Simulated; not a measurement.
SiOs in space group P2_13 (No. 198; Si on 4a, Os on 4a), the unnamed program at the PBEsol level (PAW): ε∞ = 25.2, cell volume 106.69 Å³. Infrared-active transverse modes:

```csv
ω_TO (cm⁻¹),oscillator strength S_xx (e²/amu)
155.0,0.03681
209.0,0.002060
301.9,1.832
331.6,0.2819
474.5,0.9024
```

Problem. Compute the static dielectric constant.

Solution. Each mode adds (4.921e7/V) S/ω²: 0.71, 0.02, 9.28, 1.18, 1.85. So ε0 = 38.3.

The first step of the workflow began from a Materials Project structure, measured or hypothetical; the Crystallography Open Database files this formula in space group No. 198, but the cells were not matched. Its standing as an ambient phase is unchecked. Symmetry was held in the PBEsol relaxation; whether a distortion lowers the energy is not shown. No spin polarisation was allowed. Spin–orbit coupling is left out wherever it is not named.

Potentials: the later of the program's two PAW sets.
